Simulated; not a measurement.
All numbers below come from DFT PBE, scalar-relativistic, plane waves, PAW. Settings: cutoff 420 eV, Γ-centred meshes spaced at most about 0.3 Å⁻¹, and about 0.25 Å⁻¹ or finer for metals (2π included), Gaussian smearing. No spin polarisation.

All energies are static (0 K, no zero-point motion).

Task: Order these relaxed structures of Au₂S by energy, lowest first, with the energy over the lowest of them.
A.

```xyz
6
Lattice="0.0000 5.3073 5.3073 5.3073 0.0000 5.3073 5.3073 5.3073 0.0000" Properties=species:S:1:pos:R:3 pbc="T T T"
S     0.0000    0.0000    0.0000
S     2.6536    2.6536    2.6536
Au    1.3268    1.3268    1.3268
Au    3.9804    3.9804    1.3268
Au    3.9804    1.3268    3.9804
Au    1.3268    3.9804    3.9804
```

B.

```xyz
6
Lattice="-2.4777 5.8120 2.3908 2.4777 -5.8120 2.3908 2.4777 5.8120 -2.3908" Properties=species:S:1:pos:R:3 pbc="T T T"
S     0.0000    0.0000    1.1954
S     0.0000    0.0000    3.5863
Au    0.8490    2.2496    0.0000
Au    1.6287    3.5624    2.3908
Au    3.3267    3.5624    0.0000
Au   -0.8490    2.2496    2.3908
```

C.

```xyz
6
Lattice="3.8474 0.0000 0.0000 0.0000 3.8474 0.0000 0.0000 0.0000 7.5133" Properties=species:S:1:pos:R:3 pbc="T T T"
S     0.0000    1.9237    4.8700
S     1.9237    0.0000    2.6433
Au    0.0000    0.0000    0.0000
Au    1.9237    1.9237    0.0000
Au    0.0000    1.9237    2.3906
Au    1.9237    0.0000    5.1227
```

D.

```xyz
6
Lattice="5.3277 0.0000 0.0000 0.0000 5.3277 0.0000 0.0000 0.0000 5.3277" Properties=species:S:1:pos:R:3 pbc="T T T"
S     0.0000    0.0000    0.0000
S     2.6638    2.6638    2.6638
Au    1.3319    1.3319    3.9958
Au    3.9958    1.3319    1.3319
Au    1.3319    3.9958    1.3319
Au    3.9958    3.9958    3.9958
```

Result: D (0 meV/atom), A (44 meV/atom), C (408 meV/atom), B (499 meV/atom). Forms: D cuprite type, Pn-3m; A anti-beta-cristobalite type, Fd-3m; C P4/nmm; B Ibam. Counting S atoms around Au (those within 1.25 times the shortest such distance or 1.15 times the sum of covalent radii; the shortest distance is added where it exceeds 1.18 times the sum of covalent radii; a slash parts the counts of unlike sites): D has Au 2; A has Au 2; C has Au 4 from 3.3 Å/1+4; B has Au 2. B holds S–S chains (shortest 2.39 Å) (bonds between like non-metal atoms; other contacts aren't counted). Origin: A, B and C, invented; D, reached from a cell as deposited in COD, among other starts.

These runs have no spin–orbit coupling, which can matter for Au. Cells relaxed within their symmetry can be saddle points. Some candidate types were left out of the draw beforehand, so a known form may be missing.
